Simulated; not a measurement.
**How far is this Sc₂Al from the hull?**

Level of theory: DFT PBE, scalar-relativistic, plane waves, PAW. All cells share a 420 eV cutoff and Γ-centred k meshes spaced at most about 0.3 Å⁻¹ (about 0.25 or finer for metals, 2π included). Spin is collinear in cells that carry moments; the others ran without spin or lost their moments.

Formation energies are uncorrected and refer to the elements' standard structures at the same level.

Temperature and zero-point effects are left out. The magnetic state reached may not be the lowest.

The competitors are the elements and 5 reference phases of this chemical system (from databases or known types: Sc2Al, Sc3Al, ScAl, ScAl2, ScAl3), relaxed at the same level; other known phases may be missing.

The candidate was reached from: Sc and Al ordered on hcp sites.

```cif
data_structure
_symmetry_space_group_name_H-M 'P-6m2'
_symmetry_Int_Tables_number 187
_cell_length_a 3.2261
_cell_length_b 3.2261
_cell_length_c 14.7521
_cell_angle_alpha 90.000
_cell_angle_beta 90.000
_cell_angle_gamma 120.000
_cell_volume 132.96
loop_
_atom_site_label
_atom_site_type_symbol
_atom_site_symmetry_multiplicity
_atom_site_Wyckoff_symbol
_atom_site_fract_x
_atom_site_fract_y
_atom_site_fract_z
_atom_site_occupancy
Sc1 Sc 2 i 0.66667 0.33333 0.81998 1
Sc2 Sc 1 f 0.66667 0.33333 0.50000 1
Sc3 Sc 1 a 0.00000 0.00000 0.00000 1
Al1 Al 2 g 0.00000 0.00000 0.34037 1
```

Problem. Is it stable, and against what?

Solution. Not the lowest form: another structure of the same formula lies lower. Its formation energy is -0.119 eV/atom. The lowest competing phase at this composition is this:

```csv
phase,space group,source,share of atoms,ΔE_f (eV/atom)
Sc2Al,P6_3/mmc (No. 194),Materials Project,1.0000,-0.350
```

The candidate lies 0.23 eV/atom above this phase. The candidate matches no cell in the subsets of the Crystallography Open Database and the Materials Project at hand. A phase this far over the hull is unlikely to be made. It carries parallel moments up to 0.2 μB.
